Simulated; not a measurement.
Rb (bcc (W type)), relaxed and computed with several functionals (plane waves, PAW). Much of their spread follows the volume that each gives.

```json
[
 {"functional": "PBEsol", "V (Å³/atom)": "86.53", "K_Hill (GPa)": "?"},
 {"functional": "r²SCAN", "V (Å³/atom)": "94.93", "K_Hill (GPa)": "2.6"},
 {"functional": "LDA", "V (Å³/atom)": "77.46", "K_Hill (GPa)": "3.6"},
 {"functional": "PBE", "V (Å³/atom)": "91.19", "K_Hill (GPa)": "2.8"},
 {"functional": "PBE+D3(BJ)", "V (Å³/atom)": "85.86", "K_Hill (GPa)": "3.1"}
]
```

Task: Fit a straight line to ln K against ln V and predict the withheld value.

Result: Least squares on the 4 shown rows: ln K = -1.59 × ln V + (8.202). For PBEsol this gives 3.0. The run itself gave 2.9, which differs only in the last printed digit: the line holds for this case about as well as the rounded values can tell.

All cells were relaxed under the symmetry of their starts (and spin orders); stability against distortions was not tested throughout. Spin–orbit coupling is left out wherever it is not named.

Potentials: the later of the program's two PAW sets.

The program is a plane-wave DFT code.
